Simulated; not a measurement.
Values for one crystal, relaxed and computed with HSE06 (plane waves, PAW); other levels are named.

* **Volume per atom**: 21.21 Å³
* **Band gap**: 0.56 eV (indirect)
* **Conduction-band minimum**: at X (3 equivalent valleys)
* **Valence-band maximum**: at Γ
* **Pressure derivative B′**: 3.9
* **Bulk modulus (Birch–Murnaghan fit)**: 58.1 GPa
* **Smallest direct gap on the standard path**: 2.54 eV

### Question
Pick the material that matches.
(A) Mg2Si, fluorite or antifluorite type
(B) TePb, rock salt
(C) CdSiP2, chalcopyrite
(D) LiH, rock salt

### Answer
A, Mg2Si, fluorite or antifluorite type

Space group Fm-3m (fluorite or antifluorite type). The cell was relaxed with HSE06 under the symmetry of its start. The hybrid was solved on a coarse mesh, the path and, where they were found, the r²SCAN edge points; its band edges are the extreme levels among these.

Potentials: the later of the program's two PAW sets.
